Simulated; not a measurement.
GaN in space group P6_3mc (No. 186; Pearson symbol hP12) at seven volumes, HSE06 (plane waves, PAW), shape and atoms relaxed at each. One row is withheld.

```tsv
V (Å³/atom)	P (GPa)	gap on the k-mesh (eV)
10.349	22.86	3.76
10.690	14.00	3.52
11.031	6.45	3.29
11.372	-0.01	3.06
11.713	-5.52	2.84
12.055	-10.22	2.63
12.396	?	?
```

### Question
Fit the shown pressures and predict the withheld one.

### Answer
P = (3/2)B₀(x^(7/2) − x^(5/2))[1 + (3/4)(B′ − 4)(x − 1)] with x = (V₀/V)^(2/3). Least squares on the six rows gives V₀ = 11.372 Å³/atom, B₀ = 198 GPa, B′ = 4.25. At V = 12.396, x = 0.9441 and P = -14.22 GPa. The run itself gave -14.23 GPa.

### Question
Do the same for the gap.

### Answer
A parabola in y = ln(V/V₀) gives E_g = 3.06 + (-7.4)y + (0)y² eV; at y = 0.0862 that is 2.42 eV. The run gave 2.42 eV.

The cell is a constructed one: a structure type filled with these elements. Its sites differ from those of the usual phase in this space group: another stacking or structure type. The cell was relaxed with HSE06 under the symmetry of its start; its stability against distortions is not shown here. Spin–orbit coupling is left out wherever it is not named.

Potentials: the later of the program's two PAW sets.
